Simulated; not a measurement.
MgSnN₂ in space group Pna2_1 (No. 33; Mg on 4a, Sn on 4a, N on 4a, N on 4a) under volume change, LDA in a plane-wave PAW code, shape and atoms relaxed at each volume.

```csv
V (Å³/atom),E − E(relaxed) (meV/atom),P (GPa),gap on the k-mesh (eV)
12.325,54.6,15.58,1.60
12.732,[?],[?],[?]
13.138,5.4,4.40,1.37
13.544,0.0,0.00,1.26
13.951,[?],[?],[?]
14.357,18.6,-6.97,1.04
14.763,39.8,-9.71,0.93
```

Task: What belongs in the gaps?

Result: 
- 13.951, E − E(relaxed) (meV/atom): 4.9
- 13.951, P (GPa): -3.76
- 13.951, gap on the k-mesh (eV): 1.14
- 12.732, E − E(relaxed) (meV/atom): 22.9
- 12.732, P (GPa): 9.55
- 12.732, gap on the k-mesh (eV): 1.49

Task: What does a third-order Birch–Murnaghan fit give for V₀, B₀ and B′?

Result: V₀ = 13.54 Å³/atom, B₀ = 135 GPa, B′ = 4.2.

Task: How does the gap respond to pressure near equilibrium?

Result: dE_g/d ln V ≈ -3.7 eV, so dE_g/dP = −(dE_g/d ln V)/B₀ ≈ 28 meV/GPa (for the gap sampled on this mesh).

Symmetry was held in the LDA relaxation. Spin–orbit coupling is left out wherever it is not named.

Potentials: the later of the program's two PAW sets.
